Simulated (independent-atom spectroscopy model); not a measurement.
Calculated thin-foil intensities (RBEB ionisation, xraylib yields and rates) for an ideal detector. Only a fixed set of main lines is modelled (Kα, Kβ; from Sc Lℓ, Lη, Lα, Lβ1-4,6,15, Lγ1-3; from Gd Mα and Mβ, which are rough), and Siegbahn partners within 80 eV are merged at their weighted mean. Lines under 0.5 % are left out. Conditions: 200 keV beam, spectrum up to 20 keV.

Q: Every element of the compound shows at least one peak. Which elements are present, and in what ratio?

| energy (keV) | relative intensity |
| --- | --- |
| 0.183 | 14.1 |
| 0.884 | 3.3 |
| 0.907 | 1.2 |
| 1.012 | 57.7 |
| 1.035 | 22.5 |
| 1.107 | 3.0 |
| 2.377 | 3.7 |
| 2.519 | 1.1 |
| 2.696 | 100.0 |
| 2.834 | 36.3 |
| 2.906 | 8.5 |
| 2.923 | 0.69 |
| 3.001 | 6.7 |
| 3.144 | 2.5 |
| 3.364 | 1.5 |
| 8.631 | 54.0 |
| 9.572 | 7.4 |

In this model the signal per atom, relative to the largest, is 0.282 for the peak at 0.183, 0.923 for the peak at 1.012, 1.00 for the peak at 2.696.

A: Zn₅B₄Rh₈. Assignments: 0.183 B Kα1,2, 0.884 Zn Lℓ, 0.907 Zn Lη, 1.012 Zn Lα1,2, 1.035 Zn Lβ1, 1.107 Zn Lβ3,4, 2.377 Rh Lℓ, 2.519 Rh Lη, 2.696 Rh Lα1,2, 2.834 Rh Lβ1, 2.906 Rh Lβ3,4, 2.923 Rh Lβ6, 3.001 Rh Lβ2,15, 3.144 Rh Lγ1, 3.364 Rh Lγ2,3, 8.631 Zn Kα1,2, 9.572 Zn Kβ1,3. Intensity over signal per atom gives B 14.1/0.282 ≈ 50, Zn 57.7/0.923 ≈ 62, Rh 100.0/1.00 ≈ 100, in the ratio 4 : 5 : 8.
